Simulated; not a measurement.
Polymorphs of Mo2N, each relaxed with PBEsol in a plane-wave PAW code:

A: anti-anatase (I4_1/amd)
a = 4.214 Å, b = 4.214 Å, c = 7.951 Å, α = 90.00°, β = 90.00°, γ = 90.00°

```json
[
 {"atom": "Mo", "site": "8e", "symmetry": "2mm.", "x": "0.0000", "y": "0.0000", "z": "0.2393"},
 {"atom": "N", "site": "4b", "symmetry": "-4m2", "x": "0.0000", "y": "0.0000", "z": "0.5000"}
]
```

B: R-3m
a = b = 2.8739 Å, c = 14.7768 Å, α = β = 90.00°, γ = 120.00°

```json
[
 {"atom": "Mo", "site": "6c", "symmetry": "3m", "x": "0.0000", "y": "0.0000", "z": "0.2432"},
 {"atom": "N", "site": "3a", "symmetry": "-3m", "x": "0.0000", "y": "0.0000", "z": "0.0000"}
]
```

**Question.** Order them by energy per atom at 0 K (lowest first) at the level PBEsol.

**Answer.** A (+0 meV/atom), B (+36 meV/atom)

Standing as an ambient phase not checked: A; B. All cells were relaxed under the symmetry of their starts (and spin orders); stability against distortions was not tested throughout. Rows with no word on spin ran without spin polarisation. Spin–orbit coupling is left out wherever it is not named.

Energies hold the estimated change up to a 700 eV cutoff; steps of a few meV lie near the error of the meshes.

Potentials: the earlier of the program's two PAW sets. The files were generated under PBE; for other functionals the program regenerates the frozen cores, and for LDA and PBEsol the local potential too.
